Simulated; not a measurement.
Hf3N2 (space group R-3m)

```yaml
crystal:
  lattice:
    - [1.58455, 0.91484, 7.64006]
    - [-1.58455, 0.91484, 7.64006]
    - [0.00000, -1.82968, 7.64006]
  atoms:
    - { symbol: Hf, position: [0.77888, 0.77888, 0.77888] }
    - { symbol: Hf, position: [0.22112, 0.22112, 0.22112] }
    - { symbol: Hf, position: [0.00000, 0.00000, 0.00000] }
    - { symbol: N, position: [0.61093, 0.61093, 0.61093] }
    - { symbol: N, position: [0.38907, 0.38907, 0.38907] }
```

The slice is a (0001) plane (indices of the conventional cell) through the point (0.611, 0.611, 0.611) (fractional), spanned by u = [1 0 -1] and v = [-1 2 -1] in vectors of this cell: u (3.17 Å) and v (5.49 Å, at 90° to u). It covers one period; positions are fractions (u, v).

Calculation: LDA (plane waves to 420 eV, PAW, scalar-relativistic). k mesh 17×17×17. These are valence fields of a PAW run, semicore shells included where kept as valence: close to a nucleus they are smooth pseudo fields. Hf3N2 is run without spin polarisation. Hf3N2 was relaxed with its symmetry unable to fall. Spin-orbit coupling is left out, though Hf is heavy. This structure of Hf3N2 comes from the Materials Project and wasn't matched to a measured cell, so whether it has been observed is unchecked.

Q: Predict the map of the electrostatic potential energy of an electron, from the cell's mean on the slice.

A: 
```
|xxxx#@#*#@#xxx|
|xxxx%%+=+%%xxx|
|xxx%@*-.-*@%xx|
|##@@%=: :=%@@#|
|%%@%#+:::+#%@%|
|=+*##*+++*##*+|
|.:=#%@@%@@%#=:|
| .=#@@###@@#=.|
|.:+%%xxxxx%%+:|
|-+#%xxxxxxx%#+|
|*#@#xxxxxxx#@#|
|#%@#xxxxxxx#@%|
|*#@#xxxxxxx#@#|
|=+%%xxxxxxx%%+|
|.-*@%xxxxx%@*-|
| :=%@@###@@%=:|
|::+#%@%%%@%#+:|
|++*##*+=+*##*+|
|%@@%#=:.:=#%@@|
|##@@#=. .=#@@#|
|xxx%%+:.:+%%xx|
|xxxx%#+-+#%xxx|
|xxxx#@#*#@#xxx|
|xxxx#@%#%@#xxx|
```
Scale: ten equal steps from 4.88 (start of ' ') to 8.22 (end of '@'), in the order ' .:-=+*#%@'. Values: electrostatic potential energy of an electron, from the cell's mean, in eV. The map has 14 points along u (one character each, u = 0 at the left) and 24 along v (v = 0 in the bottom row). Points within 0.9 Å of a nucleus are blanked (x), as the pseudised field means little there. The zero, the cell's mean, hangs on the PAW cores.
